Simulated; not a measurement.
A distorted cell of VN (rock salt):

```xyz
2
Lattice="0.0000 2.0514 2.0514 2.0514 0.0000 2.0514 2.0514 2.0514 0.0000" Properties=species:S:1:pos:R:3 pbc="T T T"
N      0.0000     0.0000     0.0000
V      2.2154     2.0514     2.0514
```

All values below come from r2SCAN (plane waves to 500 eV, PAW, scalar-relativistic). k mesh 16×16×16 (Γ-centred), Fermi-Dirac smearing 0.05 eV. E stands for the smeared free energy. Stress and pressure are positive under compression. With partly filled bands, energies and forces of such displacements shift with the k mesh and the smearing. On this mesh the relaxed cell isn't quite at rest: it carries a pressure of -0.7 GPa (compression positive) at the zero of the scan. Relaxed VN ends ferromagnetic. VN was relaxed with its symmetry unable to fall. Other magnetic orders were not checked, so this need not be the ground state.

### Question
What forces act on the atoms (eV/Å, Cartesian)?

### Answer
```
atom      Fx     Fy     Fz
----  ------  -----  -----
N1     1.236  0.000  0.000
V2    -1.236  0.000  0.000
```

### Question
Give the stress tensor in GPa and the pressure.

### Answer
```
   12.9      0.0      0.0
    0.0     -0.6      0.0
    0.0      0.0     -0.6
```
The pressure, a third of the trace, is 3.9 GPa.

### Question
In it atom 2 sits (0.164, 0.000, 0.000) Å away from its relaxed site. What is its energy relative to the relaxed cell?

### Answer
90 meV/cell.

(A displaced cell: forces are minus the slopes of the energy, force constants its curvatures, and phonons follow from these.)
